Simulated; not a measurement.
Zr:
```
Zr
1.0
    2.91034     0.00000     0.00000
   -1.45517     2.52043     0.00000
    0.00000     0.00000    26.00000
Zr
1
Cartesian
  0.00000   0.00000  13.00000
```
Free-standing layer in the xy plane with vacuum along z and no interaction between images.

Relaxed with r²SCAN+D4.

Question: All from the unnamed program at the r²SCAN+D4 level (PAW), unless another level is named. Give the electronic character.

Answer: metallic.

Question: Give the gap with spin–orbit coupling.

Answer: none.

Question: Give the work function.

Answer: 4.23 eV.

Space group P6/mmm (flat triangular-type). The layer was typed in or built on a layer type; whether it exists free-standing was not checked. It is flat by the symmetry kept. The r²SCAN+D4 relaxation kept the symmetry of its start; its stability against distortions is not shown here. The workflow began spin-polarised and lost its moments. The cell computed holds one atom, so no antiferromagnetic order was within reach. The pairwise dispersion correction was not fitted to metals. Spin–orbit coupling is left out wherever it is not named.

Potentials: the later of the program's two PAW sets.
